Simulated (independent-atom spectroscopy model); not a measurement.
Ion backscattering of CaMgCd

Material: CaMgCd, density 3.752 g/cm³ (from a DFT-relaxed cell). Calculated for a thin film: kinematic factor at the mean atomic weight, Rutherford cross section in the laboratory frame with L'Ecuyer screening, area = atoms × cross section. Energy loss, isotope splitting and nuclear resonances are left out, resolution is ideal, and atoms about as light as the ion give no peak.

Input settings:

```yaml
task: "rbs"
elements: ["Ca", "Mg", "Cd"]
counts: [1, 1, 1]
density: 3.752   # g/cm^3
ion: "He"
ion_energy: 2.0   # MeV
scattering_angle: 150   # deg
```

Conditions: 2 MeV ⁴He ions, scattering angle 150°.

```
energy (keV)  assignment  relative intensity  kinematic factor  cross section (b/sr)
        1075          Mg                 6.0            0.5376                 0.204
        1376          Ca                17.2            0.6879                 0.583
        1751          Cd               100.0            0.8755                  3.39
```

Question: How do the shares of the listed intensity compare with the atomic fractions?

Answer: Cd: 81.2 % of the intensity, 33.3 % of the atoms; Ca: 14.0 % of the intensity, 33.3 % of the atoms; Mg: 4.9 % of the intensity, 33.3 % of the atoms. The Rutherford cross section grows roughly as Z².
